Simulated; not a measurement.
Input:

AlB2 (space group P6/mmm)

```
AlB2
1.0
    3.00790     0.00000     0.00000
   -1.50395     2.60492     0.00000
    0.00000     0.00000     3.28978
Al B
1 2
Direct
  0.00000   0.00000   0.00000
  0.66667   0.33333   0.50000
  0.33333   0.66667   0.50000
```

E(V) scan at fixed shape, V₀ the volume above. Symmetry pins the atoms to their sites.

The numbers are results of PBE (plane waves to 420 eV, PAW, scalar-relativistic), not measurements. k mesh 18×18×14 (Γ-centred), Fermi-Dirac smearing 0.05 eV. Energies are smeared free energies. Compression counts positive. With the shape held, the modulus is that of even scaling; a crystal free to change shape is softer. AlB2 was relaxed with its symmetry unable to fall. The zero of ΔE is the relaxed starting cell.

The scan covers V/V₀ from 0.940 to 1.060 in 9 points.

**Question.** What is the fitted pressure derivative B₀′?

**Answer.** 3.8.

**Question.** What bulk modulus at fixed cell shape B₀ follows from a third-order Birch-Murnaghan fit?

**Answer.** 190 GPa.

(Under strain, the slope of the energy per volume gives the stress and its curvature an elastic modulus.)
